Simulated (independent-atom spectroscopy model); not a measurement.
Calculated for a thin film: kinematic factor at the mean atomic weight, Rutherford cross section in the laboratory frame with L'Ecuyer screening, area = atoms × cross section. Energy loss, isotope splitting and nuclear resonances are left out, resolution is ideal, and atoms about as light as the ion give no peak. Conditions: 2 MeV ⁴He ions, scattering angle 120°.

Q: Which composition gives this spectrum?

| energy (keV) | relative intensity |
| --- | --- |
| 1718 | 25.9 |
| 1860 | 100.0 |

In this model the signal per atom, relative to the largest, is 0.259 for the peak at 1718, 1.00 for the peak at 1860.

A. HoSe₂
B. HoSe
C. Ho₂Se
D. Ho₂Se₃

A: B. Assignments: 1718 Se, 1860 Ho. Intensity over signal per atom gives Se 25.9/0.259 ≈ 100, Ho 100.0/1.00 ≈ 100, in the ratio 1 : 1.
